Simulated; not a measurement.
InSb:
```
InSb
1.0
    4.62208     0.00000     0.00000
   -2.31104     4.00284     0.00000
    0.00000     0.00000    28.00000
In Sb
1 1
Direct
  0.33333   0.66667   0.51281
  0.66667   0.33333   0.48719
```
The layer is periodic in x and y and isolated along z.

Relaxed with r²SCAN+D4. 

Task: HSE06 on this cell (PAW) gives a gap of 1.38 eV. What does r²SCAN+D4 give?

Result: 1.13 eV.

Cost on shared cores: the r²SCAN+D4 run (SCF on a 12×12×1 mesh, then bands and DOS) around 3 core-minutes (rough), the HSE06 run (SCF on 6×6×1, then a few points) roughly 12 core-minutes; the tasks are unlike.

Space group P3m1 (buckled honeycomb). The layer was typed in or built on a layer type; whether it exists free-standing was not checked. The r²SCAN+D4 relaxation kept the symmetry of its start; its stability against distortions is not shown here. Spin–orbit coupling is left out wherever it is not named.

Potentials: the later of the program's two PAW sets.

The program is a plane-wave DFT code.
